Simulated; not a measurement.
**antiNiAs-structured AcS**

The computed numbers are results of PBE, scalar-relativistic (no spin polarisation) in a plane-wave PAW code at 600 eV, Γ-centred 10×10×6 mesh, 0.05 eV Gaussian smearing; PAW files: the program's generated set soft_2.

```
CELL_PARAMETERS angstrom
4.26849 0.00000 0.00000
-2.13424 3.69662 0.00000
0.00000 0.00000 7.28278
ATOMIC_POSITIONS crystal
Ac 0.33333 0.66667 0.25000
Ac 0.66667 0.33333 0.75000
S 0.00000 0.00000 0.00000
S 0.00000 0.00000 0.50000
```

The structure was built from a prototype; whether the compound forms in it isn't claimed.

The cell above was scaled in volume, and shape and atoms were relaxed at each volume within its symmetry. Energies are counted from the cell above.

Cell and atoms are those of this level's equilibrium.

| V (Å³/atom) | ΔE (meV/atom) | P from the stress (GPa) |
| --- | --- | --- |
| 27.149 | 20.03 | 4.30 |
| 27.580 | 10.28 | 2.97 |
| 28.154 | 2.51 | 1.42 |
| 28.729 | 0.00 | 0.00 |
| 29.303 | 2.33 | -1.28 |
| 29.878 | 9.03 | -2.44 |
| 30.740 | 26.38 | -3.98 |
| 31.602 | 51.43 | -5.28 |

Task: Do the energies and the pressures agree? Compare −ΔE/ΔV between neighbouring points (1 meV/Å³ = 0.1602 GPa) with the mean of their pressures.

Result: 
```
interval (Å³/atom)  −ΔE/ΔV (GPa)  mean P (GPa)
    27.15 to 27.58           3.6           3.6
    27.58 to 28.15           2.2           2.2
    28.15 to 28.73           0.7           0.7
    28.73 to 29.30          -0.6          -0.6
    29.30 to 29.88          -1.9          -1.9
    29.88 to 30.74          -3.2          -3.2
    30.74 to 31.60          -4.7          -4.6
```
They differ by 0.03 GPa at most.

Task: What do the two routes give for V0, B0 and B0′?

Result: A third-order Birch–Murnaghan fit of the energies: V0 = 28.73 Å³/atom, B0 = 67 GPa, B0′ = 4.0. A polynomial of P in ln V, with B = −dP/d ln V at P = 0: V0 = 28.73 Å³/atom, B0 = 67 GPa, B0′ = 4.2.

B0·V0 = 67.2 GPa × 28.73 Å³ = 12.05 eV/atom sets the scale: near the minimum ΔE ≈ ½ B0 V0 x², with x = V/V0 − 1, and a pressure of 0.7 GPa squeezes the volume by about 1 %. At the ends of the curve: x = −5.5 % predicts 18.2 meV/atom and the run gives 20.0; x = +10.0 % predicts 60.3 meV/atom and the run gives 51.4. The curve is steeper than the parabola on the compressed side and flatter on the expanded side: the bulk modulus rises with pressure.

Scalar-relativistic only: spin–orbit splittings of the heavy atoms' levels are missing. The run is a metal.

Wall times with 4 atoms in the input, where recorded: PBE fixed-volume relaxation (7 runs), 40 to 58 s each; PBE single point, 1.9 min. They ran on 2 threads (processor not recorded). This isn't a like-for-like benchmark. The program was a development build.
